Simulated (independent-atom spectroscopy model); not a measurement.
Calculated: angle-resolved photoelectron peak ratio of a uniform film on a substrate, with effective attenuation lengths from TPP-2M inelastic mean free paths (nominal band gaps) corrected for elastic scattering by the single-scattering albedo, Dirac-Hartree-Slater cross sections, magic-angle geometry in the dipole approximation. Angles are from the surface normal. Film TiN (4.71 g/cm³) on SrTiO₃ (5.12 g/cm³), photon energy 9251.7 eV, peaks N 1s (film) and Sr 2s (substrate).

Attenuation lengths: 11.2 nm for the film peak in the film, 9.16 nm for the substrate peak in the film and 9.01 nm in the substrate.

Task: The model is R = R∞·[1 − exp(−d/(L_f cos θ))]/exp(−d/(L_s cos θ)), with L_f and L_s the lengths of the film and substrate peaks in the film, and R∞ = 0.08624 the ratio of the two bulk signals. How thick is the film?

```
emission angle (°)  film/substrate ratio
                 0                0.0185
                10                0.0189
                20                0.0199
                30                0.0219
                40                0.0253
                45                0.0278
                50                0.0312
                55                0.0359
```

Result: d = 2.1 nm. At normal emission 1 − exp(−d/L_f) = 0.171 and exp(−d/L_s) = 0.795, which gives R ≈ 0.0185.
